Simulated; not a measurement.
Q: Each is relaxed and computed with DFT-PBEsol with PAW potentials. Which is the only metal?
(A) LaSb, rock salt
(B) NaH, rock salt
(C) MgO, rock salt
(D) BeS, rock salt

A: A, LaSb, rock salt. LaSb: metal; MgO: gap 4.62 eV (direct); NaH: gap 3.61 eV (indirect); BeS: gap 0.94 eV (indirect). Constructed cells (a structure type filled with these elements, in neither database checked): BeS, rock salt. Standing as an ambient phase not checked: LaSb, rock salt. Unstable at this level: BeS, rock salt. All cells were relaxed under the symmetry of their starts (and spin orders); stability against distortions was not tested throughout. Scalar-relativistic: spin–orbit coupling is off unless named, which matters more the heavier the elements.

Potentials: the later of the program's two PAW sets.
